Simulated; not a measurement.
Input, command and steps of a relaxation.

```yaml
crystal:
  lattice:
    - [0.0, 0.0, -5.4420770384]
    - [-4.9795189658, -2.8749266154, 0.0]
    - [0.0, 5.7498532307, 0.0]
  atoms:
    - { symbol: Si, position: [0.5003079057, 0.6666666667, 0.6666666667] }
    - { symbol: Sn, position: [0.5003079057, 1.0, 0.3333333333] }
    - { symbol: Si, position: [0.5003079057, 0.3333333333, 0.0] }
    - { symbol: Si, position: [0.0003079057, 0.3333333333, 0.3333333333] }
    - { symbol: Sn, position: [0.0003079057, 0.6666666667, 0.0] }
    - { symbol: Sn, position: [0.0003079057, 0.0, 0.6666666667] }
    - { symbol: C, position: [0.1246920943, 0.6666666667, 0.6666666667] }
    - { symbol: C, position: [0.1246920943, 1.0, 0.3333333333] }
    - { symbol: C, position: [0.1246920943, 0.3333333333, 0.0] }
    - { symbol: C, position: [0.6246920943, 0.3333333333, 0.3333333333] }
    - { symbol: C, position: [0.6246920943, 0.6666666667, 0.0] }
    - { symbol: C, position: [0.6246920943, 0.0, 0.6666666667] }
basis:
  ecutwfc: 500
kpoints:
  mp_grid: { grid: [6, 6, 6] }
hamiltonian:
  xc: r2scan
scf:
  occupations: { method: gaussian, width: 0.02 }
output:
  forces: true
  stress: true
  eigenvalues: true
relax:
  adjacent_minimum: "off"
  f_tol: 0.015
  max_steps: 60
  cell: { stress_tol: 0.15 }
```

```bash
dft run input.yaml --threads 2 --pin off --max-ram 5120MiB --backend cpu --events-out ev --progress --plain --runs-dir out
```

The calculation used an electronic-structure code, DFT r2SCAN, scalar-relativistic, plane waves, PAW.

Of 7 frames 6 are shown, positions in Å and forces in eV/Å; the SCF threshold varies from step to step. The basis is chosen afresh for the last frame, the zero of the energies, and at times for earlier ones too; energy and pressure can step there, also at an unchanged geometry. Where two frames share a geometry here, they differ by under 2 meV/atom and 0.3 GPa.

```xyz
12
Lattice="0.0000 0.0000 -5.4421 -4.9795 -2.8749 0.0000 0.0000 5.7499 0.0000" Properties=species:S:1:pos:R:3:forces:R:3 pbc="T T T" step=1 free_energy_over_end_meV_per_atom=273.88 pressure_GPa=5.79
Si   -3.3197    1.9166   -2.7227    0.0836   -0.0496    0.1195
Sn   -4.9795   -0.9583   -2.7227   -0.1931   -0.1115    0.5309
Si   -1.6598   -0.9583   -2.7227   -0.0011    0.0972    0.1195
Si   -1.6598    0.9583   -0.0017   -0.0746   -0.0431   -0.5128
Sn   -3.3197   -1.9166   -0.0017    0.1864   -0.1067   -0.0445
Sn    0.0000    3.8332   -0.0017    0.0009    0.2148   -0.0445
C    -3.3197    1.9166   -0.6786    3.3512   -1.9344   -2.6428
C    -4.9795   -0.9583   -0.6786   -3.3486   -1.9333    1.4071
C    -1.6598   -0.9583   -0.6786    0.0004    3.8694   -2.6428
C    -1.6598    0.9583   -3.3996   -3.3603   -1.9400   -1.4576
C    -3.3197   -1.9166   -3.3996    3.3564   -1.9389    2.5840
C     0.0000    3.8332   -3.3996   -0.0010    3.8762    2.5840
12
Lattice="-0.0002 -0.0001 -5.5055 -5.0159 -2.8959 -0.0002 -0.0028 5.7966 0.0001" Properties=species:S:1:pos:R:3:forces:R:3 pbc="T T T" step=2 free_energy_over_end_meV_per_atom=32.80 pressure_GPa=-5.42
Si   -3.3061    1.9067   -2.7667   -0.2763    0.1174    0.3799
Sn   -5.0710   -0.9950   -2.7312    0.1837    0.1061    0.0179
Si   -1.6757   -0.9174   -2.7667   -0.0365   -0.2980    0.3799
Si   -1.7110    0.9449   -0.0232    0.2164    0.1250   -0.6406
Sn   -3.2913   -1.9570    0.0160   -0.1429    0.1757   -0.2603
Sn    0.0016    3.9232    0.0163    0.0807   -0.2116   -0.2603
C    -3.2212    1.8668   -0.8089    0.9731   -0.6845   -0.3598
C    -5.1273   -1.0275   -0.5888   -1.0934   -0.6313    0.5894
C    -1.6677   -0.8240   -0.8089   -0.1062    1.1850   -0.3598
C    -1.8000    0.8935   -3.5423   -0.9419   -0.5438   -0.2464
C    -3.2307   -2.0012   -3.3211    1.0615   -0.5184    0.3800
C    -0.0064    3.9977   -3.3209    0.0818    1.1785    0.3800
12
Lattice="-0.0030 -0.0017 -5.3570 -4.9717 -2.8704 -0.0037 0.0199 5.7063 0.0018" Properties=species:S:1:pos:R:3:forces:R:3 pbc="T T T" step=3 free_energy_over_end_meV_per_atom=8.52 pressure_GPa=3.91
Si   -3.2606    1.8669   -2.6620    0.1639   -0.1091   -0.3620
Sn   -5.0097   -0.9941   -2.7073   -0.1247   -0.0720    0.1302
Si   -1.6574   -0.9099   -2.6620   -0.0125    0.1965   -0.3620
Si   -1.6995    0.9171   -0.0302   -0.2405   -0.1388    0.5490
Sn   -3.2719   -1.9327   -0.0154    0.1284   -0.1027    0.0782
Sn    0.0180    3.8506   -0.0117   -0.0248    0.1625    0.0782
C    -3.1168    1.7783   -0.8027   -0.6975    0.3389    0.0933
C    -5.1691   -1.0861   -0.5558    0.9661    0.5578    0.0549
C    -1.6623   -0.7409   -0.8027   -0.0553   -0.7735    0.0933
C    -1.8426    0.8344   -3.4569   -0.0075   -0.0043   -0.1672
C    -3.1124   -2.0192   -3.2002   -0.1082    0.0771   -0.0930
C     0.0228    4.0320   -3.1965    0.0126   -0.1323   -0.0930
12
Lattice="0.0015 0.0008 -5.4194 -4.9673 -2.8679 0.0018 -0.0009 5.7373 -0.0009" Properties=species:S:1:pos:R:3:forces:R:3 pbc="T T T" step=4 free_energy_over_end_meV_per_atom=0.06 pressure_GPa=0.26
Si   -3.2690    1.8873   -2.7048    0.0070   -0.0101   -0.0435
Sn   -5.0140   -0.9822   -2.7090   -0.0030   -0.0017    0.0169
Si   -1.6564   -0.9057   -2.7048   -0.0053    0.0111   -0.0435
Si   -1.7057    0.9278   -0.0300    0.0092    0.0053    0.0072
Sn   -3.2581   -1.9409    0.0000   -0.0222    0.0360    0.0240
Sn    0.0010    3.8857   -0.0018    0.0200   -0.0372    0.0240
C    -3.1481    1.8120   -0.8142    0.0200   -0.0050   -0.0153
C    -5.1293   -1.0488   -0.5425   -0.0031   -0.0018    0.0177
C    -1.6611   -0.7634   -0.8142    0.0056    0.0198   -0.0153
C    -1.8470    0.8463   -3.5076   -0.0083   -0.0048    0.0395
C    -3.1202   -2.0152   -3.2424    0.0035   -0.0290   -0.0059
C     0.0057    4.0422   -3.2442   -0.0234    0.0176   -0.0059
12
Lattice="-0.0012 -0.0007 -5.4196 -4.9768 -2.8734 -0.0014 0.0052 5.7377 0.0007" Properties=species:S:1:pos:R:3:forces:R:3 pbc="T T T" step=5 free_energy_over_end_meV_per_atom=-0.01 pressure_GPa=0.00
Si   -3.2737    1.8818   -2.7085   -0.0035    0.0044    0.0134
Sn   -5.0254   -0.9898   -2.7098    0.0073    0.0042    0.0052
Si   -1.6626   -0.9086   -2.7085    0.0020   -0.0052    0.0134
Si   -1.7058    0.9267   -0.0294   -0.0089   -0.0051   -0.0158
Sn   -3.2636   -1.9415   -0.0021    0.0015   -0.0048   -0.0034
Sn    0.0082    3.8851   -0.0007   -0.0034    0.0037   -0.0034
C    -3.1491    1.8095   -0.8162   -0.0011   -0.0037    0.0005
C    -5.1379   -1.0548   -0.5427    0.0030    0.0017    0.0005
C    -1.6629   -0.7646   -0.8162   -0.0038    0.0009    0.0005
C    -1.8508    0.8430   -3.5064   -0.0009   -0.0005   -0.0096
C    -3.1282   -2.0210   -3.2451    0.0014    0.0067   -0.0007
C     0.0070    4.0422   -3.2437    0.0065   -0.0022   -0.0007
12
Lattice="-0.0011 -0.0007 -5.4205 -4.9750 -2.8723 -0.0014 0.0037 5.7382 0.0007" Properties=species:S:1:pos:R:3:forces:R:3 pbc="T T T" step=7 free_energy_over_end_meV_per_atom=0.00 pressure_GPa=-0.01
Si   -3.2731    1.8832   -2.7085    0.0001   -0.0004   -0.0002
Sn   -5.0230   -0.9880   -2.7099   -0.0008   -0.0004   -0.0008
Si   -1.6615   -0.9082   -2.7085   -0.0003    0.0003   -0.0002
Si   -1.7063    0.9269   -0.0302   -0.0010   -0.0006    0.0002
Sn   -3.2629   -1.9415   -0.0019    0.0008   -0.0008    0.0005
Sn    0.0063    3.8853   -0.0005   -0.0003    0.0010    0.0005
C    -3.1493    1.8101   -0.8164    0.0003    0.0003    0.0004
C    -5.1365   -1.0536   -0.5429    0.0008    0.0004   -0.0002
C    -1.6629   -0.7644   -0.8164    0.0004    0.0001    0.0004
C    -1.8504    0.8437   -3.5075    0.0001    0.0000    0.0010
C    -3.1266   -2.0200   -3.2456   -0.0002    0.0002   -0.0009
C     0.0065    4.0427   -3.2442    0.0001   -0.0002   -0.0009
```

Time and hardware: a run of the r2SCAN cell relaxation behind this (12 atoms in its input) took 11 min on 2 threads of Arm Neoverse N1, with a peak memory of 1.1 GiB. The host was shared, and the program was a development build.
